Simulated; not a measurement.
# How far is this TeAs3F from the hull?

Method: DFT PBE, scalar-relativistic, plane waves, PAW. All cells share a 420 eV cutoff and Γ-centred k meshes spaced at most about 0.3 Å⁻¹ (about 0.25 or finer for metals, 2π included). No spin polarisation.

The zero of energy is the elements' standard structures at the same level (F₂ as a molecule); no fitted shifts are applied.

All energies are static (0 K, no zero-point motion). Weakly bound directions are ill-defined at this level, which has no dispersion term (AsF3 Pna2_1, Te3As2 C2/m). These runs have no spin–orbit coupling, which can matter for Te. The reference forms of As and Te are held partly by dispersion forces, which this level lacks.

The competitors are the elements and 7 reference phases of this chemical system (from databases or known types: AsF3, AsF5, Te3As2, TeAs, TeAs2, TeF4, TeF6), relaxed at the same level; some compounds that the Crystallography Open Database lists (TeAsF5) aren't among them, so the margin is a lower bound.

The candidate was reached from: LaMoN3 type (P4mm).

Space group P4mm (No. 99). a = 4.777 Å, b = 4.777 Å, c = 6.115 Å, α = 90.00°, β = 90.00°, γ = 90.00°
```
atom  site  symmetry       x       y       z
  Te    1a       4mm  0.0000  0.0000  0.8270
  As    2c      2mm. 0.0000  0.5000  0.5322
  As    1a       4mm  0.0000  0.0000  0.3114
   F    1b       4mm  0.5000  0.5000  0.5334
```

Question: Is it stable, and against what?

Answer: Not stable. Its formation energy is -0.074 eV/atom. The lowest competing mixture at this composition is this:

```
 phase      space group             source  share of atoms  ΔE_f (eV/atom)
    As                -            element          0.4000         -0.0010
  AsF3  Pna2_1 (No. 33)  Materials Project          0.2667          -2.154
Te3As2    C2/m (No. 12)                COD          0.3333          -0.016
```

The lowest database cell of As (-0.0010) lies slightly below the reference, hence the non-zero entry.

The mixture lies at -0.580 eV/atom, and the candidate lies at least 0.51 eV/atom above it. The candidate matches no cell in the subsets of the Crystallography Open Database and the Materials Project at hand. A phase this far over the hull is unlikely to be made.
